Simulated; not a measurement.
Mg2NF:
Space group I4₁/amd, origin choice 1 (No. 141); a = b = 4.187 Å, c = 10.027 Å, α = β = γ = 90.00°

```json
[
 {"atom": "Mg", "site": "8e", "symmetry": "2mm.", "x": "0.0000", "y": "0.0000", "z": "0.2133"},
 {"atom": "N", "site": "4a", "symmetry": "-4m2", "x": "0.0000", "y": "0.0000", "z": "0.0000"},
 {"atom": "F", "site": "4b", "symmetry": "-4m2", "x": "0.0000", "y": "0.0000", "z": "0.5000"}
]
```
(The calculation used a cell of 8 atoms; values per cell refer to that cell.)

Relaxed with PBEsol.

**Question.** Decompose the optical modes at the zone centre into irreducible representations, and say which are infrared and Raman allowed.

**Answer.** Point group 4/mmm: Γ_opt = A1g + 2A2u + 3B1g + B2u + 4Eg + 3Eu. Infrared: A2u, Eu. Raman: A1g, B1g, Eg.

**Question.** Assign frequencies (DFPT, PBEsol in a plane-wave PAW code; without the LO–TO term).

**Answer.** B1g 115, A2u 147, Eg 195, Eg 291, Eu 303, B2u 307, A1g 310, Eu 326, B1g 375, Eg 383, A2u 471, Eu 534, Eg 542, B1g 561 cm⁻¹.

Subscripts of B labels follow the axes of the standard setting.

Space group I4_1/amd. The workflow started from a Materials Project entry (that database holds measured and hypothetical structures alike); the Crystallography Open Database files this formula in space group No. 141, but the cells were not matched. Its standing as an ambient phase is unchecked. The PBEsol relaxation kept the symmetry of its start; whether a distortion lowers the energy is not shown.

Potentials: the later of the program's two PAW sets.
